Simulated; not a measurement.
Pd:
```
CELL_PARAMETERS angstrom
      2.69460     0.00000     0.00000
     -1.34730     2.33359     0.00000
      0.00000     0.00000    31.00000
ATOMIC_POSITIONS crystal
  Pd 0.33333 0.66667 0.46214
  Pd 0.66667 0.33333 0.53786
```
Free-standing layer in the xy plane with vacuum along z and no interaction between images.

Relaxed with PBE.

Tabulate the total density of states from the unnamed program at the PBE level (PAW).

States/eV per cell of 2 atoms, means over 0.25 eV bins, energy of the bin centre from the Fermi level.

```tsv
E (eV)	total
-6.00	0.00
-5.75	0.19
-5.50	0.23
-5.25	0.25
-5.00	0.35
-4.75	1.39
-4.50	3.16
-4.25	3.05
-4.00	4.23
-3.75	4.49
-3.50	3.71
-3.25	1.56
-3.00	2.62
-2.75	6.61
-2.50	3.57
-2.25	3.93
-2.00	4.49
-1.75	4.17
-1.50	4.87
-1.25	3.99
-1.00	5.26
-0.75	5.67
-0.50	4.85
-0.25	5.32
0.00	4.10
0.25	1.67
0.50	0.83
0.75	0.58
1.00	0.58
1.25	0.57
1.50	0.62
1.75	0.64
2.00	0.65
2.25	0.65
2.50	0.69
2.75	0.73
3.00	0.68
3.25	0.67
3.50	0.67
3.75	0.70
4.00	0.85
4.25	0.71
4.50	0.64
4.75	0.60
```

Space group P-3m1 (two close-packed triangular layers, the atoms of one over hollows of the other). The layer was typed in or built on a layer type; whether it exists free-standing was not checked. The PBE relaxation kept the symmetry of its start; its stability against distortions is not shown here. The workflow began spin-polarised and lost its moments. Spin–orbit coupling is left out wherever it is not named.

Potentials: the later of the program's two PAW sets.
